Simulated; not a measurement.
**CsMg$_{3}$: what symmetry allows forces and stress to be**

```xyz
4
Lattice="3.6200 0.0000 0.0000 0.0000 4.8021 0.0000 0.0000 0.0000 8.1400" Properties=species:S:1:pos:R:3 pbc="T T T"
Cs    1.8100    0.0000    1.0943
Mg    0.0000    0.0000    5.4407
Mg    0.0000    2.4011    3.6793
Mg    1.8100    2.4011    6.0657
```

Computed with DFT PBE, scalar-relativistic, plane waves, PAW.

Cutoff 420 eV; k points 12×10×6 on the computed 4-atom cell (Γ-centred); Gaussian smearing, width 0.10 eV; no spin polarisation.

This distorted cell has space group Pmm2, with 4 operations.

Without a calculation: in which directions can each atom feel a force?

A force must be left unchanged by every operation that keeps its atom in place, so it lies in the space that those operations leave fixed. Atoms that the group maps onto each other feel forces of one size.
```json
{"atom": "Cs1", "site symmetry": "mm2", "operations at the site": "4", "equivalent to atom": "1", "allowed force (Cartesian)": "along (0.00, 0.00, 1.00)"}
{"atom": "Mg2", "site symmetry": "mm2", "operations at the site": "4", "equivalent to atom": "2", "allowed force (Cartesian)": "along (0.00, 0.00, 1.00)"}
{"atom": "Mg3", "site symmetry": "mm2", "operations at the site": "4", "equivalent to atom": "3", "allowed force (Cartesian)": "along (0.00, 0.00, 1.00)"}
{"atom": "Mg4", "site symmetry": "mm2", "operations at the site": "4", "equivalent to atom": "4", "allowed force (Cartesian)": "along (0.00, 0.00, 1.00)"}
```

That leaves 4 independent force components of 12, tied by 1 condition that the forces sum to zero, so 3 remain. A relaxation in this cell that keeps the symmetry moves the atoms in these directions alone.

And the stress tensor?

It must be invariant under the point group, which leaves 3 independent components: yz, xz, xy vanish.

Do the computed values obey this?

Yes. Forces (eV/Å):
```
Cs1  0.000  0.000  0.022
Mg2  0.000  0.000  0.040
Mg3  0.000  0.000 -0.284
Mg4  0.000  0.000  0.223
```

Stress (GPa, compression positive, xx yy zz yz xz xy): 0.66 2.44 1.60 0.00 0.00 0.00. The program imposes the same operations on density, forces and stress, so this confirms the analysis and is no independent test of the calculation.

The PBE single point behind this (4 atoms in its input) took 60 s of wall time on one thread (processor not recorded). Command: `dft run input.yaml --threads 1 --pin off --max-ram 1331MiB --backend cpu --events-out ev --progress --plain --runs-dir out`. The program was a development build.
